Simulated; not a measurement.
Starting cell, VN (rock salt):

```
VN
1.0
    0.00000     2.05846     2.05846
    2.05846     0.00000     2.05846
    2.05846     2.05846     0.00000
N V
1 1
Direct
  0.00000   0.00000   0.00000
  0.50000   0.50000   0.50000
```

In this cell atom 2 (V, nearest neighbour N at 2.058 Å; its periodic images, 2.9 Å or more away, move with it) is moved by u·(0.707, 0.707, 0.000) + v·(0.000, 0.000, 1.000); the rest is frozen.

Method: PBE (plane waves to 420 eV, PAW, scalar-relativistic). k mesh 16×16×16 (Γ-centred), Fermi-Dirac smearing 0.05 eV. E stands for the smeared free energy. With partly filled bands, energies and forces of such displacements shift with the k mesh and the smearing. The PAW data are the program's earlier set. VN is run without spin polarisation. VN was relaxed with its symmetry unable to fall. The last digit holds for this mesh only.

Changes of ΔE (meV/cell) from the point u = 0.000 Å, v = 0.000 Å when one coordinate moves alone (two changes are said to add if the coupling is within 5 % of the smaller one, nearly so within 20 %):

```
point                      change
-------------------------  ------
u = 0.000 Å, v = -0.310 Å   381.6
u = 0.000 Å, v = -0.155 Å    72.2
u = -0.310 Å, v = 0.000 Å   344.2
u = -0.155 Å, v = 0.000 Å    70.6
u = 0.155 Å, v = 0.000 Å     70.6
u = 0.310 Å, v = 0.000 Å    344.2
u = 0.000 Å, v = 0.155 Å     72.2
u = 0.000 Å, v = 0.310 Å    381.6
```

Do the two effects add at u = -0.155 Å, v = -0.310 Å? Give the computed change.

The sum of the single changes is 70.6 + (381.6) = 452.2; the calculation gives 463.0, so the coupling contributes 10.8 (under 20 % of the smaller single change, nearly additive).

What is the change at u = -0.155 Å, v = 0.155 Å, where both move, and how far is it from the sum?

The sum of the single changes is 70.6 + (72.2) = 142.8; the calculation gives 154.4, so the coupling contributes 11.6 (under 20 % of the smaller single change, nearly additive).

What is the change at u = 0.310 Å, v = 0.155 Å, where both move, and how far is it from the sum?

The sum of the single changes is 344.2 + (72.2) = 416.4; the calculation gives 416.7, so they add (within 5 % of the smaller single change).

(For displaced atoms, the force is minus the slope of the energy, and its curvature is a force constant, which sets phonon frequencies.)
